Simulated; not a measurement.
**CuPt-type PaTe**

The computed numbers are results of LDA, scalar-relativistic (collinear spin) in a plane-wave PAW code at 420 eV, Γ-centred 10×10×10 mesh, 0.05 eV Gaussian smearing; PAW files: the program's generated set soft_2.

```
Pa Te
1.0
     1.96628    1.13523    4.00156
    -1.96628    1.13523    4.00156
     0.00000   -2.27047    4.00156
Pa Te
1 1
Direct
  0.50000 0.50000 0.50000
  0.00000 0.00000 0.00000
```

This is a trial structure: such lanthanide and actinide compounds mostly take the rock-salt structure.

Magnetic state: non-magnetic, site spin moments none.

The cell above was scaled in volume, and shape and atoms were relaxed at each volume within its symmetry. Energies are counted from the cell above.

The cell is relaxed to zero pressure at this level.

```json
{"V (Å³/atom)": "25.72", "ΔE (meV/atom)": "7.4", "P (GPa)": "2.5"}
{"V (Å³/atom)": "26.26", "ΔE (meV/atom)": "2.4", "P (GPa)": "1.6"}
{"V (Å³/atom)": "26.80", "ΔE (meV/atom)": "0.0", "P (GPa)": "0.0"}
{"V (Å³/atom)": "27.33", "ΔE (meV/atom)": "3.1", "P (GPa)": "-1.7"}
{"V (Å³/atom)": "27.87", "ΔE (meV/atom)": "?", "P (GPa)": "?"}
```

Task: Fill in the withheld row.

Result: ΔE (meV/atom): 11.5, P (GPa): -3.3.

Task: Can a bulk modulus be trusted from these points?

Result: No. The energies are smooth (scatter 0.14 meV/atom), but the fit's B0′ of -15.5 is out of the usual range: the curve is too flat or too lopsided over this range, or mesh noise enters, and a third-order form can't fix it.

No spin–orbit coupling, a notable omission for heavy elements. The run wasn't fully tested for a lower electronic state. The starting moments died out; a magnetic state reached from other starts isn't excluded. The run is a metal.

Run times: 5 of the runs behind this (inputs of 2 atoms) took 16 to 30 s of wall time each (median 22 s), on 4 threads (processor not recorded). Launch command: `dft run input.yaml --threads 4 --pin off --max-ram 4096MiB --backend cpu --events-out ev --progress --plain --runs-dir out`. The program was a development build.
